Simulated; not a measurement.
### Question
Each is relaxed and computed with PBE in a plane-wave PAW code. Which is the only one with a gap?
A. SiMo2, P4/nmm (Mo on 2a, Mo on 2c, Si on 2c)
B. GeMo2, P4/nmm (Mo on 2a, Mo on 2c, Ge on 2c)
C. GeMo, P6/mmm (Mo on 3f, Ge on 1a, Ge on 2d)
D. Te2Mo, P6_3/mmc (Mo on 2c, Te on 4f)

### Answer
D, Te2Mo, P6_3/mmc (Mo on 2c, Te on 4f). Te2Mo: gap 0.97 eV (indirect); SiMo2: metal; GeMo2: metal; GeMo: metal. Constructed cells (a structure type filled with these elements, in neither database checked): SiMo2, P4/nmm (Mo on 2a, Mo on 2c, Si on 2c); GeMo2, P4/nmm (Mo on 2a, Mo on 2c, Ge on 2c); GeMo, P6/mmm (Mo on 3f, Ge on 1a, Ge on 2d). Weakly bound layers, chains or molecules computed without a dispersion correction, so cells and soft constants are ill determined: Te2Mo, P6_3/mmc (Mo on 2c, Te on 4f). All cells were relaxed under the symmetry of their starts (and spin orders); stability against distortions was not tested throughout. Rows with no word on spin ran without spin polarisation. Spin–orbit coupling is left out wherever it is not named.

Potentials: the later of the program's two PAW sets.
